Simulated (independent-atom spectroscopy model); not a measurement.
Simulated: specular X-ray reflectivity by Parratt recursion with Névot-Croce roughness and Henke factors; no beam divergence or background; θ is the grazing angle of incidence, not 2θ. Photon energy 17479.3 eV (λ = 0.7093 Å).

Q: A film of WSe₂ lies on Si (density 2.33 g/cm³, roughness 0.11 nm). What thickness, density and surface roughness give this curve?

(θ (°), log₁₀ R): (0.090, -0.04), (0.130, -0.11), (0.170, -0.29), (0.210, -0.82), (0.250, -2.26), (0.290, -1.88), (0.330, -1.83), (0.370, -2.30), (0.410, -3.71), (0.450, -2.93), (0.490, -2.68), (0.530, -2.93), (0.570, -3.82), (0.610, -4.14), (0.650, -3.41), (0.690, -3.41), (0.730, -3.86), (0.770, -5.62), (0.810, -4.23), (0.850, -3.92), (0.890, -4.08), (0.930, -4.71), (0.970, -5.17), (1.010, -4.51), (1.050, -4.41), (1.090, -4.68), (1.130, -5.24), (1.170, -5.12), (1.210, -4.84), (1.250, -4.87), (1.290, -5.16), (1.330, -5.42), (1.370, -5.27), (1.410, -5.17), (1.450, -5.28), (1.490, -5.49), (1.530, -5.57), (1.570, -5.49), (1.610, -5.49), (1.650, -5.60), (1.690, -5.72), (1.730, -5.75), (1.770, -5.73), (1.810, -5.77), (1.850, -5.86), (1.890, -5.92), (1.930, -5.94), (1.970, -5.96), (2.010, -6.01), (2.050, -6.07), (2.090, -6.12), (2.130, -6.15), (2.170, -6.18), (2.210, -6.23), (2.250, -6.28), (2.290, -6.31), (2.330, -6.35), (2.370, -6.39), (2.410, -6.43), (2.450, -6.47)

A: The curve was made with thickness 10.8 nm, density 8.25 g/cm³ and roughness 0.49 nm. In a fit the fringe spacing fixes the thickness, the fringe contrast, and the critical angle where the film's is the higher one, the density, and the decay at high angle the roughness. Three successive clear minima on this grid, from 1.13° to 1.53°, give λ/(2Δsin θ) ≈ 10 nm without a refraction correction.
